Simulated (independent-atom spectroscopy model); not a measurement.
## X-ray reflectivity of CeO₂ / SiC

Simulated: specular X-ray reflectivity by Parratt recursion with Névot-Croce roughness and Henke factors; no beam divergence or background; θ is the grazing angle of incidence, not 2θ. Photon energy 10000 eV; layers from the top.

```tsv
layer	density (g/cm³)	thickness (nm)	roughness of its top (nm)
CeO₂	7.05	3.49	0.9
SiC	3.21	substrate	0.42
```

```
θ (°)  log₁₀ R
  0.1    -0.03
 0.15    -0.06
  0.2    -0.11
 0.25    -0.72
  0.3    -1.02
 0.35    -1.25
  0.4    -1.46
 0.45    -1.67
  0.5    -1.87
 0.55    -2.07
  0.6    -2.28
 0.65    -2.50
  0.7    -2.73
 0.75    -2.98
  0.8    -3.26
 0.85    -3.57
  0.9    -3.93
 0.95    -4.36
    1    -4.90
 1.05    -5.41
  1.1    -5.31
 1.15    -5.05
  1.2    -4.90
 1.25    -4.83
  1.3    -4.82
 1.35    -4.84
  1.4    -4.90
 1.45    -4.97
  1.5    -5.07
 1.55    -5.17
  1.6    -5.29
 1.65    -5.41
  1.7    -5.54
 1.75    -5.66
  1.8    -5.79
 1.85    -5.90
  1.9    -6.01
 1.95    -6.11
    2    -6.20
 2.05    -6.29
```

The reflectivity stays below one half from 0.25° on. Away from its ends the grid shows 1 minimum deeper than 0.02 in log₁₀ R, and log₁₀ R is -6.3 at 2.05°.
